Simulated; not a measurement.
BN in space group P6_3mc (No. 186; Pearson symbol hP12) at seven volumes, PBEsol in a plane-wave PAW code, shape and atoms relaxed at each. One row is withheld.

```csv
V (Å³/atom),P (GPa),gap on the k-mesh (eV)
5.336,43.15,5.19
5.512,26.69,5.14
5.688,12.40,5.09
5.864,-0.01,5.04
6.040,-10.81,4.99
6.216,-20.19,4.95
6.392,?,?
```

Problem. Fit the shown pressures and predict the withheld one.

Solution. P = (3/2)B₀(x^(7/2) − x^(5/2))[1 + (3/4)(B′ − 4)(x − 1)] with x = (V₀/V)^(2/3). Least squares on the six rows gives V₀ = 5.864 Å³/atom, B₀ = 385 GPa, B′ = 3.65. At V = 6.392, x = 0.9441 and P = -28.35 GPa. The run itself gave -28.35 GPa.

Problem. Do the same for the gap.

Solution. A parabola in y = ln(V/V₀) gives E_g = 5.04 + (-1.6)y + (0)y² eV; at y = 0.0862 that is 4.90 eV. The run gave 4.90 eV.

A made-up cell: these elements were put on the sites of a structure type. Its sites differ from those of the usual phase in this space group: another stacking or structure type. The cell was relaxed with PBEsol under the symmetry of its start; of distortions, only those at the zone centre were tested.

Potentials: the later of the program's two PAW sets.
